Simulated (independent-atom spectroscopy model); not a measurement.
**Angle-resolved photoemission from 1.9 nm ZrN on SiC**

Simulated: angle-resolved photoelectron peak ratio of a uniform film on a substrate, with effective attenuation lengths from TPP-2M inelastic mean free paths (nominal band gaps) corrected for elastic scattering by the single-scattering albedo, Dirac-Hartree-Slater cross sections, magic-angle geometry in the dipole approximation. Angles are from the surface normal. Film ZrN (7.02 g/cm³) on SiC (3.21 g/cm³), photon energy 1486.7 eV, peaks Zr 3p3/2 (film) and C 1s (substrate).

Attenuation lengths: 1.65 nm for the film peak in the film, 1.70 nm for the substrate peak in the film and 2.32 nm in the substrate.

The ratio is R = R∞·[1 − exp(−d/(L_f cos θ))]/exp(−d/(L_s cos θ)), with L_f and L_s the first two lengths and R∞ = 3.075 the ratio of the bulk signals, which holds the third.

```csv
emission angle (°),film/substrate ratio
0,6.41
10,6.58
20,7.11
30,8.19
40,10.2
45,12.0
50,14.5
55,18.6
```
